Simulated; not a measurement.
ZnO (P6_3mc), relaxed with r²SCAN (plane waves, PAW): a = b = 3.226 Å, c = 10.473 Å, α = β = 90.00°, γ = 120.00°.

gap (eV): 1.18
B₀ by P(V) fit (GPa): 150

The same phase is relaxed and computed with HSE06 in the same code. What are the cell and these values now?

a = b = 3.2399 Å, c = 10.5047 Å, α = β = 90.00°, γ = 120.00°.

gap (eV): 2.44
B₀ by P(V) fit (GPa): 145

Built on a structure type that need not be the filed one of that space group: ZnO, P6_3mc (Zn on 2a, Zn on 2b, O on 2a, O on 2b). Not the usual ambient phase: ZnO, P6_3mc (Zn on 2a, Zn on 2b, O on 2a, O on 2b). All cells were relaxed under the symmetry of their starts (and spin orders); stability against distortions was not tested throughout.

Potentials: the later of the program's two PAW sets.

The program is a plane-wave DFT code.
